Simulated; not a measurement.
The relaxed structure here is a generated cell of NbN: the first start was made by placing the elements on the sites of a structure type, and the end was not matched to a known phase here, so it may be hypothetical. Known forms of NbN include space group No. 225.

A relaxed structure of NbN. These are PBEsol (plane waves to 420 eV, PAW, scalar-relativistic) values and carry that method's errors.

```xyz
8
Lattice="4.3801 0.0000 0.0000 0.0000 4.3801 0.0000 0.0000 0.0000 4.3801" Properties=species:S:1:pos:R:3 pbc="T T T"
Nb     1.0300     1.0300     1.0300
Nb     3.2201     1.1600     3.3501
Nb     3.3501     3.2201     1.1600
Nb     1.1600     3.3501     3.2201
N      3.3437     3.3437     3.3437
N      1.1536     3.2266     1.0365
N      1.0365     1.1536     3.2266
N      3.2266     1.0365     1.1536
```

Question: Find the space group and the Wyckoff positions (tolerance 0.01 Å).

Answer: Space group P2₁3 (No. 198); a = b = c = 4.3801 Å, α = β = γ = 90.00°

```
atom  site  symmetry       x       y       z
----  ----  --------  ------  ------  ------
Nb      4a       .3.  0.2352  0.2352  0.2352
N       4a       .3.  0.7634  0.7634  0.7634
```

Question: Give the shortest distances between elements (the closest pairs, up to four, under 3.6 Å).

Answer: N–Nb 2.19 Å; Nb–Nb 3.01 Å; N–N 3.02 Å.

```json
{
  "volume_per_atom": "10.50 Å³",
  "band_gap": "no gap (metallic)",
  "Density of states at the Fermi level": "about 0.55 states/eV/atom (0.05 eV Fermi–Dirac broadening, 11×11×11 k-mesh)"
}
```

No spin polarisation in the result.

The run could not lower the symmetry of its start; a shaken copy of this end point relaxes with PBEsol to P-43m (No. 215), 0.03 eV/atom lower.
